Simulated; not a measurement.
## fluorite-structured PaSi2

Computed with an electronic-structure code (plane waves, PAW, 420 eV cutoff): PBEsol, scalar-relativistic, collinear spin, Γ-centred 8×8×8 mesh, 0.05 eV Gaussian smearing. The datasets are the program's generated set soft_2.

```xyz
3
Lattice="0.0000 3.2295 3.2295 3.2295 0.0000 3.2295 3.2295 3.2295 0.0000" Properties=species:S:1:pos:R:3 pbc="T T T"
Pa    0.0000    0.0000    0.0000
Si    1.6148    1.6148    1.6148
Si    4.8443    4.8443    4.8443
```

The structure was built from a prototype; whether the compound forms in it isn't claimed.

Magnetic state: non-magnetic, site spin moments none.

The cell has space group Fm-3m (read at 0.01 Å). In it the stress is 0.00, 0.00, 0.00, 0.00, 0.00, 0.00 GPa and the largest force component 0.000 eV/Å. Each change below starts from this cell, without further relaxation. Stress is in GPa, positive in compression, in the order xx, yy, zz, yz, xz, xy; energies are counted from the cell above and are free energies with the smearing's entropy, which match forces and stress in a metal.

**Question.** One atom was moved along a Cartesian axis, and these forces appeared. Which atom, and about how far?
```tsv
atom	Fx (eV/Å)	Fy	Fz
Pa1	0.681	0.000	0.000
Si2	-0.813	0.000	0.000
Si3	0.132	0.000	0.000
```

**Answer.** Atom 2 (Si) is moved by 0.12 Å along x; the energy changes by 49.7 meV per cell.

**Question.** What stress follows from an engineering strain of 1 % in zz, atoms carried along?

**Answer.** -0.84, -0.84, -0.85, 0.00, 0.00, 0.00 GPa; the energy changes by 1.8 meV per cell.
The change of the stress over the strain gives a clamped-atom stiffness of about 85 GPa for this component, a secant value that lies under the elastic constant in tension and over it in compression, by several per cent for each per cent of strain.
In a harmonic crystal the energy would rise by V(½Cε² − σ₀ε), with σ₀ the stress of the unstrained cell, = 1.8 meV, which matches.

No spin–orbit coupling, a notable omission for heavy elements. The starting moments died out; a magnetic state reached from other starts isn't excluded.

Timing: 3 timed runs behind this (inputs of 3 atoms) took 9.2 to 19 s of wall time each, on 4 threads (processor not recorded). Launch command: `dft run input.yaml --threads 4 --pin off --max-ram 4096MiB --backend cpu --events-out ev --progress --plain --runs-dir out`. The program was a development build.
